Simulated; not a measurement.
A generated cell, not matched to a known phase here, of VP: F-43m (No. 216), cF8, zinc blende type; a = b = c = 5.456 Å, α = β = γ = 90.00°; P 4d (0.750, 0.750, 0.750); V 4a (0.000, 0.000, 0.000). Calculation: r2SCAN (plane waves to 500 eV, PAW, scalar-relativistic). Element references, the lowest calculated here: P (Cmce), V (Im-3m).

Total energies (eV/atom, σ → 0; comparable only within this code, potentials and settings):

```
phase       E (eV/atom)
----------  -----------
VP (F-43m)    -1838.426
P (Cmce)       -759.164
V (Im-3m)     -2917.065
```

**Question.** What is the formation energy of this F-43m form of VP from the elements?

**Answer.** E_f = -1838.426 − [1 × (-2917.065) + 1 × (-759.164)] / 2 = -0.31 eV/atom (-0.6 eV per formula unit).

A lower structure of this composition may exist.

Static energies, no anion corrections, no zero-point energy. Values are rounded to 0.01 eV/atom. Not shown to be the ambient phase of their composition (a lower form may be missing, and a cell relaxed within its start's symmetry can be a saddle point): VP (F-43m). Spin state reached: ferromagnetic (net 1.00 μB/atom); other spin orders were not run from this start.
